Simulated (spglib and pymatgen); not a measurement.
Space group P2₁/c (No. 14); a = 6.787 Å, b = 7.229 Å, c = 8.441 Å, α = γ = 90.00°, β = 126.34°

```json
[
 {"atom": "La", "site": "4e", "symmetry": "1", "x": "0.1833", "y": "0.6537", "z": "0.2820"},
 {"atom": "As", "site": "4e", "symmetry": "1", "x": "0.3091", "y": "0.1629", "z": "0.1957"},
 {"atom": "O", "site": "4e", "symmetry": "1", "x": "0.3424", "y": "0.1085", "z": "0.0167"},
 {"atom": "O", "site": "4e", "symmetry": "1", "x": "0.1059", "y": "0.3410", "z": "0.1093"},
 {"atom": "O", "site": "4e", "symmetry": "1", "x": "0.6023", "y": "0.2139", "z": "0.3816"},
 {"atom": "O", "site": "4e", "symmetry": "1", "x": "0.1769", "y": "0.9969", "z": "0.2460"}
]
```

Problem. Decompose the zone-centre vibrations into irreducible representations and say which are IR or Raman active.

Solution. Point group 2/m, 24 atoms in the primitive cell, 72 modes. Γ = 18Ag + 18Bg + 18Au + 18Bu. Acoustic: Au + 2Bu. IR active: 17Au + 16Bu. Raman active: 18Ag + 18Bg. Silent: none. (Labels as in phonopy's character tables, standard setting.)

The structure is the DFT-relaxed one (GGA, GGA+U or r2SCAN) of Materials Project entry mp-4917. By spglib and pymatgen, symprec 0.01 Å.
